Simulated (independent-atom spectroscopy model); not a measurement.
Simulated: specular X-ray reflectivity by Parratt recursion with Névot-Croce roughness and Henke factors; no beam divergence or background; θ is the grazing angle of incidence, not 2θ. Photon energy 6930.3 eV (λ = 1.7890 Å).

**Question.** A film of CoSi₂ lies on Si (density 2.33 g/cm³, roughness 0.13 nm). What thickness, density and surface roughness give this curve?

(θ (°), log₁₀ R): (0.100, -0.01), (0.150, -0.01), (0.200, -0.02), (0.250, -0.03), (0.300, -0.16), (0.350, -0.34), (0.400, -0.61), (0.450, -1.00), (0.500, -1.53), (0.550, -2.21), (0.600, -2.47), (0.650, -2.22), (0.700, -2.11), (0.750, -2.13), (0.800, -2.26), (0.850, -2.49), (0.900, -2.84), (0.950, -3.30), (1.000, -3.55), (1.050, -3.31), (1.100, -3.10), (1.150, -3.02), (1.200, -3.04), (1.250, -3.15), (1.300, -3.37), (1.350, -3.71), (1.400, -4.15), (1.450, -4.26), (1.500, -3.96), (1.550, -3.74), (1.600, -3.65), (1.650, -3.66), (1.700, -3.76), (1.750, -3.96), (1.800, -4.28), (1.850, -4.74), (1.900, -4.86), (1.950, -4.52), (2.000, -4.27), (2.050, -4.16)

**Answer.** The curve was made with thickness 11.1 nm, density 4.61 g/cm³ and roughness 0.27 nm. In a fit the fringe spacing fixes the thickness, the fringe contrast, and the critical angle where the film's is the higher one, the density, and the decay at high angle the roughness. Three successive clear minima on this grid, from 1° to 1.9°, give λ/(2Δsin θ) ≈ 11 nm without a refraction correction.
